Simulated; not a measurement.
A bilayer cut from bulk MoS₂ (2H-MoS2 type, space group P6_3/mmc), in the bulk's stacking and in-plane cell, with 15 Å of vacuum. The upper layer (atoms 4 to 6) slides over the lower.

```xyz
6
Lattice="3.1494 0.0000 0.0000 1.5747 2.7275 0.0000 0.0000 0.0000 24.1774" Properties=species:S:1:pos:R:3 pbc="T T T"
S      1.5747     0.9092     7.4902
Mo     3.1494     1.8183     9.0585
S      1.5747     0.9092    10.6254
S      3.1494     1.8183    13.5520
Mo     1.5747     0.9092    15.1188
S      3.1494     1.8183    16.6872
```

In-plane vectors a = (3.149, 0.000) Å, b = (1.575, 2.727) Å, area 8.59 Å². The shift is s times the vector a (length 3.149 Å), so s = 1 restores the start. Atoms relax along the normal only. γ = [E(shift) − E(0)] / area.

All values below come from PBE-D3(BJ) (plane waves to 420 eV, PAW, scalar-relativistic). k mesh 12×12×1 (Γ-centred), Fermi-Dirac smearing 0.05 eV. E is the zero-smearing estimate. MoS2 is run without spin polarisation. MoS2 was relaxed with its symmetry unable to fall. The PAW data are the program's earlier set. The zero of γ is zero shift.

| s | γ (mJ/m²) |
|---|---|
| 0.000 | 0 |
| 0.083 | 11 |
| 0.167 | 38 |
| 0.250 | 69 |
| 0.333 | 93 |
| 0.417 | 109 |
| 0.500 | withheld |
| 0.583 | 109 |
| 0.667 | 93 |
| 0.750 | 69 |
| 0.833 | 38 |
| 0.917 | 11 |

Q: Fit a Fourier form (three harmonics of 1 − cos and sin) to the given rows and predict γ at s = 0.500.

A: Least squares on the 11 given rows: γ = (56.5)·[1 − cos(2πs)] + (5.8)·[1 − cos(4πs)] + (0.7)·[1 − cos(6πs)], in mJ/m²; root-mean-square residual 0.3 mJ/m². At 0.500 the fit gives 114 mJ/m²; the calculation gives 113 mJ/m², so the interpolation is off by 1 (+0.9 %). 

(The slope of γ gives the shear force per area between the displaced halves; near zero shift its curvature is an elastic stiffness.)
